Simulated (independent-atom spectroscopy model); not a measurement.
Simulated ion backscattering from a thin film (Rutherford cross sections with L'Ecuyer screening, mean atomic weights, no energy loss or resonances); ideal resolution, and atoms about as light as the ion give no peak. Conditions: 2 MeV ⁴He ions, scattering angle 170°.

Q: Which composition gives this spectrum?

```
energy (keV)  relative intensity
        1527                45.4
        1592                60.0
        1680               100.0
```

In this model the signal per atom, relative to the largest, is 0.454 for the peak at 1527, 0.600 for the peak at 1592, 1.00 for the peak at 1680.

A. Zr₂Ga₃Co
B. ZrGaCo
C. Zr₂GaCo₃
D. ZrGa₅Co

A: B. Assignments: 1527 Co, 1592 Ga, 1680 Zr. Intensity over signal per atom gives Co 45.4/0.454 ≈ 100, Ga 60.0/0.600 ≈ 100, Zr 100.0/1.00 ≈ 100, in the ratio 1 : 1 : 1.
